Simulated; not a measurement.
Is this W2SeS3 stable against decomposition?

Level of theory: DFT PBE, scalar-relativistic, plane waves, PAW. Settings: cutoff 420 eV, Γ-centred meshes spaced at most about 0.3 Å⁻¹, and about 0.25 Å⁻¹ or finer for metals (2π included), Gaussian smearing. No spin polarisation.

Energies over the elements count from the elements' standard structures at the same level, with no fitted energy shifts.

Temperature and zero-point effects are left out. No dispersion correction is applied, so the spacing and binding between layers, chains or molecules are poorly described (W2SeS3 P4/mmm, WS2 P6_3/mmc, WSe2 P6_3/mmc). These runs have no spin–orbit coupling, which can matter for W. The reference forms of S and Se are held partly by dispersion forces, which this level lacks.

The competitors are the elements and 10 reference phases of this chemical system (from databases or known types, among them W2Se3S, W2SeS3, W3Se2S4, WS, WS2, WS3, WSe, WSe2), relaxed at the same level; other known phases may be missing.

The candidate was reached from: Pr3MgAl2 type (P4/mmm).

```xyz
6
Lattice="2.9548 0.0000 0.0000 0.0000 2.9548 0.0000 0.0000 0.0000 12.3781" Properties=species:S:1:pos:R:3 pbc="T T T"
W     0.0000    0.0000    4.6118
W     0.0000    0.0000    7.7663
Se    0.0000    0.0000    0.0000
S     1.4774    1.4774    3.2166
S     1.4774    1.4774    6.1891
S     1.4774    1.4774    9.1616
```

Q: Where does it stand against these competitors?

A: Not stable. Its formation energy is -0.038 eV/atom. The lowest competing mixture at this composition is this:

| phase | space group | source | share of atoms | ΔE_f (eV/atom) |
| --- | --- | --- | --- | --- |
| WS2 | P6_3/mmc (No. 194) | Materials Project | 0.7500 | -0.833 |
| WSe2 | P6_3/mmc (No. 194) | COD | 0.2500 | -0.561 |

The mixture lies at -0.765 eV/atom, and the candidate lies 0.73 eV/atom above it. The candidate matches no cell in the subsets of the Crystallography Open Database and the Materials Project at hand. The margin is far too high for a likely synthesis.
